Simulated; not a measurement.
Given:

Starting cell, FeCo (CsCl type):

```xyz
2
Lattice="2.8388 0.0000 0.0000 0.0000 2.8388 0.0000 0.0000 0.0000 2.8388" Properties=species:S:1:pos:R:3 pbc="T T T"
Fe     0.0000     0.0000     0.0000
Co     1.4194     1.4194     1.4194
```

In this cell atom 2 (Co, nearest neighbour Fe at 2.458 Å; its periodic images, 2.8 Å or more away, move with it) is moved by s along Cartesian z, unit vector (0.000, 0.000, 1.000); all other atoms and the cell stay fixed.

The numbers are results of r2SCAN (plane waves to 500 eV, PAW, scalar-relativistic), not measurements. k mesh 13×13×13 (Γ-centred), Fermi-Dirac smearing 0.05 eV. The energy includes the smearing's −TS. With partly filled bands, energies and forces of such displacements shift with the k mesh and the smearing. On this mesh the relaxed cell isn't quite at rest: it carries a pressure of 0.1 GPa (compression positive) at the zero of the scan. FeCo was relaxed with its symmetry unable to fall. Relaxed FeCo ends ferromagnetic. The PAW data are the program's earlier set. Other magnetic orders were not checked, so this need not be the ground state. ΔE is measured from the undisplaced structure.

The scan covers s from -0.250 to 0.250 Å in 11 points.

Question: Is this a single well or a double well?

Answer: A single well with its minimum at or next to zero displacement.

Question: Is the energy the same for equal positive and negative displacements?

Answer: Even: the same for both signs. With its periodic images moving along, the atom's site symmetry in this cell is m-3m.

Question: What is the force constant k = d²E/ds² of this move at s = 0?

Answer: 8.24 eV/Å².

(For displaced atoms, the force is minus the slope of the energy, and its curvature is a force constant, which sets phonon frequencies.)
